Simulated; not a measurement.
MoN (rock salt, Fm-3m) at seven volumes, PBEsol in a plane-wave PAW code, scaled uniformly. One row is withheld.

| V (Å³/atom) | P (GPa) |
|---|---|
| 8.993 | 41.84 |
| 9.290 | 25.56 |
| 9.586 | ? |
| 9.883 | 0.02 |
| 10.179 | -9.92 |
| 10.476 | -18.35 |
| 10.772 | -25.49 |

Question: Fit the shown pressures and predict the withheld one.

Answer: P = (3/2)B₀(x^(7/2) − x^(5/2))[1 + (3/4)(B′ − 4)(x − 1)] with x = (V₀/V)^(2/3). Least squares on the six rows gives V₀ = 9.884 Å³/atom, B₀ = 359 GPa, B′ = 4.46. At V = 9.586, x = 1.0206 and P = 11.77 GPa. The run itself gave 11.74 GPa.

The workflow started from a Materials Project entry (that database holds measured and hypothetical structures alike); the Crystallography Open Database copy checked does not list it. COD files the formula under space group No. 186, so this cell is another polymorph or a model. Its standing as an ambient phase is unchecked. Symmetry was held in the PBEsol relaxation. At this level the phase is mechanically unstable. No spin polarisation was allowed.

Potentials: the earlier of the program's two PAW sets. The files were generated under PBE; for other functionals the program regenerates the frozen cores, and for LDA and PBEsol the local potential too.
